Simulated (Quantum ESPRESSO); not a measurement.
## Kohn-Sham bands of Rb$_{2}$S (anti-fluorite)

```
Rb2S
1.0
    0.00000     3.88866     3.88866
    3.88866     0.00000     3.88866
    3.88866     3.88866     0.00000
Rb S
2 1
Direct
  0.75000   0.75000   0.75000
  0.25000   0.25000   0.25000
  0.00000   0.00000   0.00000
```

Cell from Materials Project (mp-8041), symmetrised, no further relaxation. COD (Crystallography Open Database) has the formula in 2 space groups, this one among them (matched by group alone). Computed values, not measurements, from PBEsol: Quantum ESPRESSO (norm-conserving PseudoDojo potentials, cutoff 42 Ry, no spin polarisation, no spin-orbit coupling) on a Γ-centred 8×8×8 mesh, then Wannier90. Density: 8×8×8 mesh, Gaussian smearing 0.01 Ry.

**Question.** List the Kohn-Sham levels between −8 and 4.9 eV relative to the valence-band maximum at the high-symmetry points, as a band run of pw.x on that density gives them (levels within 2 meV counted together).

**Answer.** 
```
point  k (reciprocal lattice)                      levels (eV)
-----  ----------------------  -------------------------------
Γ           0.000 0.000 0.000      -0.38 (×3), 1.92, 4.65 (×2)
X           0.500 0.000 0.500     -0.79, 0.00 (×2), 3.17, 4.69
U           0.625 0.250 0.625  -0.57, -0.17, -0.05, 3.31, 4.84
K           0.375 0.375 0.750  -0.57, -0.17, -0.05, 3.31, 4.84
L           0.500 0.500 0.500    -0.52, -0.17 (×2), 4.06, 4.65
W           0.500 0.250 0.750          -0.39 (×2), -0.01, 3.31
```
